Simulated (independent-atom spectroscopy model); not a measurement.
# X-ray reflectivity of AlAs / Al₂O₃ / PbS / Cr / SiC

Simulated: specular X-ray reflectivity by Parratt recursion with Névot-Croce roughness and Henke factors; no beam divergence or background; θ is the grazing angle of incidence, not 2θ. Photon energy 8047.8 eV; layers from the top.

```
layer  density (g/cm³)  thickness (nm)  roughness of its top (nm)
 AlAs             3.21            2.29                       0.57
Al₂O₃             3.46            1.81                       0.17
  PbS             6.75            27.2                        0.6
   Cr             6.19            2.07                       0.21
  SiC             3.21       substrate                       0.36
```

```
θ (°)  log₁₀ R
 0.08    -0.01
 0.11    -0.02
 0.14    -0.02
 0.17    -0.03
  0.2    -0.04
 0.23    -0.05
 0.26    -0.07
 0.29    -0.11
 0.32    -0.22
 0.35    -0.64
 0.38    -1.00
 0.41    -1.30
 0.44    -2.07
 0.47    -1.76
  0.5    -2.02
 0.53    -3.39
 0.56    -2.76
 0.59    -2.58
 0.62    -3.07
 0.65    -3.38
 0.68    -3.18
 0.71    -3.54
 0.74    -3.52
 0.77    -3.08
  0.8    -3.14
 0.83    -3.97
 0.86    -3.86
 0.89    -3.14
 0.92    -3.11
 0.95    -3.62
 0.98    -4.58
 1.01    -3.41
 1.04    -3.22
 1.07    -3.50
  1.1    -4.65
 1.13    -3.93
 1.16    -3.48
 1.19    -3.57
 1.22    -4.21
 1.25    -4.93
 1.28    -3.92
 1.31    -3.80
 1.34    -4.16
 1.37    -5.87
  1.4    -4.52
 1.43    -4.16
 1.46    -4.34
 1.49    -5.13
 1.52    -5.00
 1.55    -4.53
 1.58    -4.62
 1.61    -5.27
 1.64    -5.19
 1.67    -4.71
  1.7    -4.77
 1.73    -5.44
 1.76    -5.65
 1.79    -4.86
 1.82    -4.78
 1.85    -5.19
```

The reflectivity stays below one half from 0.35° on. Away from its ends the grid shows 12 minima deeper than 0.02 in log₁₀ R, and log₁₀ R is -5.2 at 1.85°.
